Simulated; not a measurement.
Polymorphs of Ge, each relaxed with the unnamed program at the LDA level (PAW):

A: P6_3/mmc
a = b = 3.9587 Å, c = 6.5318 Å, α = β = 90.00°, γ = 120.00°

```tsv
atom	site	symmetry	x	y	z
Ge	4f	3m.	0.6667	0.3333	0.0629
```

B: diamond (Fd-3m)
a = 5.6215 Å, b = 5.6215 Å, c = 5.6215 Å, α = 90.00°, β = 90.00°, γ = 90.00°

| atom | site | symmetry | x | y | z |
|---|---|---|---|---|---|
| Ge | 8b | -43m | 0.5000 | 0.5000 | 0.5000 |

C: A15 (β-W type) (Pm-3n)
a = b = c = 5.282 Å, α = β = γ = 90.00°

```csv
atom,site,symmetry,x,y,z
Ge,6c,-4m.2,0.0000,0.5000,0.2500
Ge,2a,m-3.,0.0000,0.0000,0.0000
```

Q: Order them by energy per atom at 0 K (lowest first) at the level LDA.

A: B (+0 meV/atom), A (+16 meV/atom), C (+377 meV/atom)

Constructed cells (a structure type filled with these elements, in neither database checked): C. Not the usual ambient phase: A; C. Unstable at this level: C. All cells were relaxed under the symmetry of their starts (and spin orders); stability against distortions was not tested throughout. Spin–orbit coupling is left out wherever it is not named.

Energies hold the estimated change up to a 700 eV cutoff; steps of a few meV lie near the error of the meshes.

Potentials: the earlier of the program's two PAW sets. The files were generated under PBE; for other functionals the program regenerates the frozen cores, and for LDA and PBEsol the local potential too.
